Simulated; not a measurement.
BeS (zinc blende, F-43m), PBEsol in a plane-wave PAW code: ε∞ = 5.38, cell volume 28.30 Å³. Infrared-active transverse modes:

```csv
ω_TO (cm⁻¹),oscillator strength S_xx (e²/amu)
577.0,0.3566
```

**Question.** Compute the static dielectric constant.

**Answer.** Each mode adds (4.921e7/V) S/ω²: 1.86. So ε0 = 7.25.

**Question.** What LO frequency does the Lyddane–Sachs–Teller relation give?

**Answer.** ω_LO = ω_TO √(ε0/ε∞) = 669 cm⁻¹.

The PBEsol relaxation kept the symmetry of its start; phonons on a q-mesh show no instability.

Potentials: the earlier of the program's two PAW sets. The files were generated under PBE; for other functionals the program regenerates the frozen cores, and for LDA and PBEsol the local potential too.
